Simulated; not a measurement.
A starting guess for Al:

```yaml
crystal:
  lattice:
    - [0.00000, 2.02500, 2.02500]
    - [2.02500, 0.00000, 2.02500]
    - [2.02500, 2.02500, 0.00000]
  atoms:
    - { symbol: Al, position: [0.00000, 0.00000, 0.00000] }
```

Q: What pressure does plane-wave PAW r²SCAN+D4 find here?

A: -4.9 GPa.

Q: Cell and atoms are relaxed under the start's symmetry. What changes?

A: The volume shrinks by 5.7 % and the energy changes by -16 meV/atom; space group Fm-3m. Structure at the end of this first relaxation, on a 14×14×14 k-mesh:
```yaml
crystal:
  lattice:
    - [0.00000, 1.98549, 1.98549]
    - [1.98549, 0.00000, 1.98549]
    - [1.98549, 1.98549, 0.00000]
  atoms:
    - { symbol: Al, position: [0.00000, 0.00000, 0.00000] }
```

Symmetry was held in the r²SCAN+D4 relaxation. The pairwise dispersion correction was not fitted to metals.

Potentials: the earlier of the program's two PAW sets. The files were generated under PBE; for other functionals the program regenerates the frozen cores, and for LDA and PBEsol the local potential too.
